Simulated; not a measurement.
**TaN: computed property card**

TaN:
```xyz
6
Lattice="5.2017 0.0000 0.0000 -2.6008 4.5048 0.0000 0.0000 0.0000 2.9083" Properties=species:S:1:pos:R:3 pbc="T T T"
Ta     0.0000     0.0000     0.0000
Ta     0.0000     3.0032     1.4542
Ta     2.6008     1.5016     1.4542
N      2.0409     0.0000     0.0000
N      1.5804     2.7373     0.0000
N     -1.0204     1.7675     0.0000
```

Space group P-62m (No. 189); conventional cell a = b = 5.202 Å, c = 2.908 Å, α = β = 90.00°, γ = 120.00°.

Method: the unnamed program at the r²SCAN level (PAW). The cell and atoms are relaxed at this level. Other levels are named where they apply.

Cell and energy:

```json
{
  "volume_per_atom": "11.36 Å³",
  "density": "14.25 g/cm³",
  "Formation energy from the elements (no fitted shifts)": "-1.35 eV/atom"
}
```

Electronic structure:

```json
{
  "electronic_character": "metallic (no gap)",
  "Density of states at the Fermi level": "0.08 states/eV per atom (mean over ±0.08 eV)",
  "Gap with spin–orbit coupling": "none (metallic)"
}
```

Mechanics:

```json
{
  "Bulk modulus (Birch–Murnaghan fit)": "325 GPa",
  "Pressure derivative B′": "4.3"
}
```

Phonons:

```json
{
 "highest_zone_centre_frequency": "696 cm⁻¹",
 "zone_centre_stability": "no imaginary mode at Γ"
}
```

The workflow started from a Materials Project entry (that database holds measured and hypothetical structures alike); the Crystallography Open Database files this formula in space group No. 189, but the cells were not matched. This is the structure of ε-TaN, the stable phase at ambient conditions; the rock-salt form (space group No. 225) is a high-temperature phase that can be kept as a metastable one. The cell was relaxed with r²SCAN under the symmetry of its start. No spin polarisation was allowed. As this level gives no gap, phonon frequencies hold no LO–TO term and depend on the k-mesh and smearing (Fermi–Dirac, 0.1 eV here). The references are the lowest solids computed at this level, not always the standard phases (solids in place of the gases). Scalar-relativistic: spin–orbit coupling is off unless named, which matters more the heavier the elements.

Potentials: the earlier of the program's two PAW sets. The files were generated under PBE; for other functionals the program regenerates the frozen cores, and for LDA and PBEsol the local potential too.
